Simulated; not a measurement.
Input file for the unnamed code:

Unnamed-code input:
```yaml
crystal:
  lattice:
    - [4.7063835597, 0.0, 0.0]
    - [0.0, 4.7063835597, 0.0]
    - [0.0, 0.0, 4.7063835597]
  atoms:
    - { symbol: Si, position: [0.1624085715, 0.3375914285, 0.6624085715] }
    - { symbol: Si, position: [0.3375914285, 0.6624085715, 0.1624085715] }
    - { symbol: Si, position: [0.6624085715, 0.1624085715, 0.3375914285] }
    - { symbol: Si, position: [0.8375914285, 0.8375914285, 0.8375914285] }
    - { symbol: Ru, position: [0.8705375384, 0.6294624616, 0.3705375384] }
    - { symbol: Ru, position: [0.6294624616, 0.3705375384, 0.8705375384] }
    - { symbol: Ru, position: [0.3705375384, 0.8705375384, 0.6294624616] }
    - { symbol: Ru, position: [0.1294624616, 0.1294624616, 0.1294624616] }
kpoints:
  mp_grid: { grid: [6, 6, 6] }
hamiltonian:
  xc: r2scan
  pseudopotentials: { paw: { folder: ./paw }, kind: paw }
scf:
  occupations: { method: gaussian, width: 0.01 }
relax:
  f_tol: 0.01
  max_steps: 60
  cell: { stress_tol: 0.015 }
output: { eigenvalues: true }
```

Output (shortened):

```
Relaxation: its limit of steps is 60 (relax.max_steps)
Pseudopotentials: kind: paw
Pseudopotential: Si, paw, valence charge 4
Pseudopotential: Ru, paw, valence charge 16
Functional definition: r2SCAN
Crystal: 8 atoms, lattice volume = 104.247 Å³
Basis set: ecut = 500 eV, 2601 PW (Γ), exchange–correlation on 144×144×144 points (64 copies of the dense FFT grid, shifted against one another)
Bands: 48, of which v1, the nominal top of the filled ones, is band 40 counted from 1 (39 counted from 0)
Symmetry: 12 space group operations
Space group: P213 (ITA 198), of the structure as read, at distance tolerance 4.7e-5 Å
k-points: 24 of 216 (time reversal used)
PAW frozen core: Si, regenerated for the run's functional
PAW frozen core: Ru, regenerated for the run's functional
Initial density: superposition of atomic densities (chi_scale 0.1, normalization cell, long waves kept (reshape's long-wave potential 0.00 eV rms))
Initial wavefunctions: pseudopotential atomic-orbital guess
Eigensolver: davidson
Functional: x = r2scan, c = r2scan; τ floored in thin density (d = 2e-4 eV/Å³)
SCF iter   1: F=—  HF=-26127.019024 eV  |F-HF|=—  |Δ(HF+E_count)|=         —  Δρ=1.10e-1  dr2=1.36e1  dr2_τ=4.26e-1  ethr=3.10e-3  ⟨swp⟩=6.8  Hψ=4673  notcnv=0
all-band conjugate gradients solve this SCF's bands
preconditioner: auto → Resta (q_TF=auto, 2.611 Å⁻¹)
SCF iter   2: F=—  HF=-26124.394556 eV  |F-HF|=—  |Δ(HF+E_count)|=    2.62e0  Δρ=3.54e-2  dr2=8.40e-1  dr2_τ=3.95e-1  ethr=3.10e-3  ⟨swp⟩=3.0  Hψ=2413  notcnv=0  defer=72
SCF iter   3: F=—  HF=-26124.485475 eV  |F-HF|=—  |Δ(HF+E_count)|=   9.09e-2  Δρ=1.99e-2  dr2=2.98e-1  dr2_τ=7.28e-3  ethr=1.05e-3  ⟨swp⟩=2.0  Hψ=1268  notcnv=0  defer=72
SCF iter   4: F=—  HF=-26124.496510 eV  |F-HF|=—  |Δ(HF+E_count)|=   1.10e-2  Δρ=1.76e-3  dr2=2.54e-3  dr2_τ=2.54e-4  ethr=3.72e-4  ⟨swp⟩=2.0  Hψ=1777  notcnv=0  defer=72
SCF iter   5: F=—  HF=-26124.499118 eV  |F-HF|=—  |Δ(HF+E_count)|=   2.61e-3  Δρ=5.95e-4  dr2=3.02e-4  dr2_τ=3.36e-5  ethr=3.18e-6  ⟨swp⟩=3.1  Hψ=2164  notcnv=0  defer=72
SCF iter   6: F=—  HF=-26124.499481 eV  |F-HF|=—  |Δ(HF+E_count)|=   3.63e-4  Δρ=1.78e-4  dr2=3.64e-5  dr2_τ=2.09e-6  ethr=3.77e-7  ⟨swp⟩=2.3  Hψ=1896  notcnv=0  defer=72
SCF iter   7: F=—  HF=-26124.499534 eV  |F-HF|=—  |Δ(HF+E_count)|=   5.32e-5  Δρ=3.87e-5  dr2=1.63e-6  dr2_τ=3.38e-8  ethr=4.56e-8  ⟨swp⟩=2.0  Hψ=1708  notcnv=0  defer=72
SCF iter   8: F=-26124.499537 eV  HF=-26124.499537 eV  |F-HF|=1.94e-8  |Δ(HF+E_count)|=   2.59e-6  Δρ=8.96e-6  dr2=8.17e-8  dr2_τ=8.96e-9  ethr=1.25e-10  ⟨swp⟩=10.4  Hψ=5953  notcnv=0
SCF 1 converged in 8 iterations: F = -26124.499537 eV  dr2 = 8.17e-8
relax step   1: F+E_penalty+E_count = -26124.49953661 eV  Δ(F+E_penalty+E_count) = +0.000e0 eV  max|allowed force component| = 8.642e-4 eV/Å  Δτ_max = 0.0000 Å  P = +0.001 GPa  Ω = 104.247 Å³  (8 SCF iters, dr2 threshold 1.00e-7 eV, accepted)
Crystal: 8 atoms, lattice volume = 104.247 Å³
Initial density: handed on by an earlier stage of this run
Initial wavefunctions: pseudopotential atomic-orbital guess (no wavefunctions were taken with the density)
iter 1 solved again at ethr=2.15e-7 eV; its pass at ethr=3.10e-3 eV (dr2=1.72e-4 eV) is discarded
SCF iter   1: F=—  HF=-26124.499536 eV  |F-HF|=—  |Δ(HF+E_count)|=         —  Δρ=8.93e-6  dr2=8.06e-8  dr2_τ=8.52e-9  ethr=2.15e-7  ⟨swp⟩=3.4  Hψ=7716  notcnv=0
preconditioner: auto → Resta (q_TF=auto, 2.611 Å⁻¹)
SCF iter   2: F=—  HF=-26124.499537 eV  |F-HF|=—  |Δ(HF+E_count)|=   7.97e-7  Δρ=4.22e-6  dr2=1.72e-8  dr2_τ=1.08e-9  ethr=1.01e-10  ⟨swp⟩=2.5  Hψ=2228  notcnv=0
SCF iter   3: F=—  HF=-26124.499537 eV  |F-HF|=—  |Δ(HF+E_count)|=   1.05e-8  Δρ=2.24e-6  dr2=5.18e-9  dr2_τ=2.06e-10  ethr=2.14e-11  ⟨swp⟩=2.0  Hψ=1683  notcnv=0
SCF iter   4: F=—  HF=-26124.499537 eV  |F-HF|=—  |Δ(HF+E_count)|=   6.75e-9  Δρ=4.74e-7  dr2=2.37e-10  dr2_τ=9.16e-12  ethr=6.47e-12  ⟨swp⟩=2.0  Hψ=1728  notcnv=0
SCF iter   5: F=—  HF=-26124.499537 eV  |F-HF|=—  |Δ(HF+E_count)|=  4.00e-10  Δρ=1.20e-7  dr2=1.04e-11  dr2_τ=4.56e-13  ethr=1.00e-12  ⟨swp⟩=2.0  Hψ=1724  notcnv=0
SCF iter   6: F=-26124.499537 eV  HF=-26124.499537 eV  |F-HF|=0.00e0  |Δ(HF+E_count)|=  2.91e-11  Δρ=2.28e-8  dr2=4.60e-13  dr2_τ=1.01e-13  ethr=1.00e-12  ⟨swp⟩=5.2  Hψ=4710  notcnv=0
SCF 2 converged in 6 iterations: F = -26124.499537 eV  dr2 = 4.60e-13
relax step   2: F+E_penalty+E_count = -26124.49953665 eV  Δ(F+E_penalty+E_count) = -4.286e-8 eV  max|allowed force component| = 8.787e-4 eV/Å  Δτ_max = 0.0000 Å  P = +0.001 GPa  Ω = 104.247 Å³  stress off target by 1.07e-3 GPa  SCF on the basis re-selected at this cell (its energy is not comparable with the rows above)  (6 SCF iters)
basis re-selected at this cell: Δ(F+E_penalty+E_count) = -4.286e-8 eV, ΔP =  0.000 GPa vs the last step
the relaxation is at rest under the 12 symmetry operations that the run kept from its start: a minimum is not shown …
SCF converged after 6 iterations
Free energy (F): -26124.499537 eV
Harris-Foulkes:  -26124.499537 eV  (|F-HF|=0.00e0)
Internal energy: -26124.499537 eV  (E = F + TS)
E sigma→0 (E₀):  -26124.499537 eV
Fermi energy:    18.118217 eV
--- Per-component energies (eV) ---
  E_band       = -431.722961
  E_kinetic    = 2030.895206
  E_local      = -7042.206561  (includes V_loc(G=0)·N_el)
  E_nonlocal   = 1738.662883
  E_hartree    = 2566.333901
  E_xc         = -875.256907
  E_vxc        = -1179.149142  (∫ρ·V_xc dr)
  E_paw        = -16157.228843  (= ΣΔE_a)
  E_vpaw       = -1192.097500  (= ΣTr[D̂ρ^β])
  E_aug_tail   = 0.002485  (compensation charges beyond the density's cutoff)
  E_vtau       = 79.501894  (kinetic-family band-sum trace: ∫τ·v_τ [+ j·A + Jᵃ·Aᵃ] dr)
  E_ewald      = -8384.152159
  E_core_change = -1.549541  (= ΣΔE_core)
  E_smearing   =  0.000000  (= −TS)
  E_closure    = 0.000000  (closes the sum)
  Σ components = -26124.499537   (vs F -26124.499537, Δ=0.00e0)
  [band-id]    e_kinetic+e_local+e_nonlocal+2·e_hartree+e_vxc+e_vpaw+e_augmentation_tail+e_vtau = -431.722933   (vs E_band -431.722961, Δ=2.79e-5)
--- Forces (eV/Å), atoms counted from 1 ---
  atom   1  Si     0.00087871    -0.00087871     0.00087871
  atom   2  Si    -0.00087871     0.00087871     0.00087871
  atom   3  Si     0.00087871     0.00087871    -0.00087871
  atom   4  Si    -0.00087871    -0.00087871    -0.00087871
  atom   5  Ru     0.00045542    -0.00045542     0.00045542
  atom   6  Ru    -0.00045542     0.00045542     0.00045542
  atom   7  Ru     0.00045542     0.00045542    -0.00045542
  atom   8  Ru    -0.00045542    -0.00045542    -0.00045542
  max |Σ_I F_I| component: 8.57e-17 eV/Å
--- Stress (GPa, compression-positive) ---
        0.001069       0.000000       0.000000
        0.000000       0.001069       0.000000
        0.000000       0.000000       0.001069
  P = ⅓ Tr σ = 0.0011 GPa (0.011 kbar)
  The stress holds the Pulay correction. Without it, at fixed plane waves, as pw.x and ABINIT print it: P = -0.0502 GPa
  The stress includes an estimate of the error left by incomplete SCF convergence (largest component  0.0000 GPa …
--- Band table (eV; the first three rows and the last of 24) ---
  k-point 0: bands = ["-56.8717", "-56.8162", "-56.8162", "-56.8162", "-26.3370", "-26.3370", "-26.3370", "-26.1648", "-26.1648", "-26.1648", "-26.1400", "-25.9936", "-25.9936", "-25.9254", "-25.9254", "-25.9254", "4.8560", "9.2237", "9.2237", "9.2237", "12.3016", "12.3016", "12.3016", "13.1276", "13.2160", "13.2160", "13.2160", "14.1252", "14.1252", "14.1425", "14.1425", "14.1425", "15.4729", "15.4729", "15.4729", "17.4434", "17.4434", "17.4434", "17.6160", "17.6160", "19.1571", "19.1571", "19.1571", "21.4246", "21.4246", "21.4246", "22.7549", "22.7549"]
  k-point 1: bands = ["-56.8689", "-56.8253", "-56.8153", "-56.8110", "-26.3608", "-26.3421", "-26.3019", "-26.1975", "-26.1781", "-26.1472", "-26.1189", "-25.9917", "-25.9823", "-25.9336", "-25.9334", "-25.9219", "5.0663", "8.5286", "9.2623", "9.7480", "11.5348", "12.4649", "12.7946", "12.8316", "12.8822", "13.3109", "13.8677", "14.0149", "14.0930", "14.1375", "14.2776", "14.2905", "15.1981", "15.5670", "15.7685", "16.9933", "17.0439", "17.4994", "17.6106", "17.9435", "18.7110", "19.0219", "19.7060", "21.0919", "21.3269", "21.5977", "22.2851", "22.7904"]
  k-point 2: bands = ["-56.8610", "-56.8370", "-56.8131", "-56.8094", "-26.3702", "-26.3543", "-26.2630", "-26.2100", "-26.2049", "-26.1683", "-26.0679", "-25.9931", "-25.9592", "-25.9509", "-25.9437", "-25.9256", "5.6697", "7.6075", "9.3980", "9.9342", "11.1897", "12.2024", "12.7728", "12.8868", "13.1168", "13.3927", "13.9290", "14.1061", "14.1219", "14.2467", "14.5781", "14.6926", "15.2070", "15.5184", "15.7534", "16.2110", "16.8807", "17.2414", "17.6639", "17.9401", "18.4102", "18.6820", "20.2085", "20.8917", "20.9994", "21.5416", "22.2500", "22.9710"]
  k-point 23: bands = ["-56.8301", "-56.8301", "-56.8301", "-56.8301", "-26.3215", "-26.3215", "-26.3215", "-26.3215", "-26.1124", "-26.1124", "-26.1124", "-26.1124", "-25.9205", "-25.9205", "-25.9205", "-25.9205", "8.5342", "8.5342", "8.5342", "8.5342", "11.4640", "11.4640", "11.4640", "11.4640", "13.7240", "13.7240", "13.7240", "13.7240", "13.8022", "13.8022", "13.8022", "13.8022", "16.4102", "16.4102", "16.4102", "16.4102", "16.8287", "16.8287", "16.8287", "16.8287", "18.8066", "18.8066", "18.8066", "18.8066", "22.6547", "22.6547", "22.6547", "22.6547"]
  band table: 48 of 48 bands, residual norms ≤ 1.0e-3 eV
--- Relaxed structure (1 steps of the walk, 1 accepted, 1 SCFs on fresh bases) ---
  F+E_penalty+E_count = -26124.49953665 eV   max|allowed force component| = 8.787e-4 eV/Å   (the final SCF, on the basis selected at the relaxed cell)
to start a new deck from the relaxed geometry:
  cell:  # Å, volume = 104.2466 Å³
    - [4.7063835597, 0.0, 0.0]
    - [0.0, 4.7063835597, 0.0]
    - [0.0, 0.0, 4.7063835597]
  atoms:
    - { symbol: Si, position: [0.1624085715, 0.3375914285, 0.6624085714999999] }
    - { symbol: Si, position: [0.3375914285, 0.6624085714999999, 0.1624085715] }
    - { symbol: Si, position: [0.6624085714999999, 0.1624085715, 0.3375914285] }
    - { symbol: Si, position: [0.8375914284999999, 0.8375914284999999, 0.8375914284999999] }
    - { symbol: Ru, position: [0.8705375383999999, 0.6294624615999999, 0.3705375383999999] }
    - { symbol: Ru, position: [0.6294624615999999, 0.3705375383999999, 0.8705375383999999] }
    - { symbol: Ru, position: [0.3705375383999999, 0.8705375383999999, 0.6294624615999999] }
    - { symbol: Ru, position: [0.1294624616, 0.1294624616, 0.1294624616] }
```

Cost: roughly 90 core-seconds on shared cores.

Space group P2_13. The cell was relaxed with r²SCAN under the symmetry of its start. No spin polarisation was allowed. Scalar-relativistic: spin–orbit coupling is off unless named, which matters more the heavier the elements.

Potentials: the earlier of the program's two PAW sets. The files were generated under PBE; for other functionals the program regenerates the frozen cores, and for LDA and PBEsol the local potential too.

The unnamed code is a plane-wave DFT program.
